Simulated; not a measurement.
Crystals of one structure type (rock salt) and one family of elements, relaxed and computed with DFT-PBEsol with PAW potentials.

```
crystal  gap (eV)  electron conductivity mass (mₑ)
-------  --------  -------------------------------
KI           3.87                             0.32
KBr          4.34                                ?
RbCl         4.90                             0.42
LiBr         4.98                             0.34
KF           6.15                             0.54
LiCl         6.35                             0.46
LiF          9.05                             0.88
```

### Question
Fit a straight line to ln m* against ln E_g and predict the withheld value.

### Answer
Least squares on the 6 shown rows: ln m* = 1.20 × ln E_g + (-2.851), with a scatter of 11 %. For KBr this gives 0.34. The run itself gave 0.37, within the scatter.

All cells were relaxed under the symmetry of their starts (and spin orders); stability against distortions was not tested throughout. Spin–orbit coupling is left out wherever it is not named.

Potentials: the later of the program's two PAW sets.
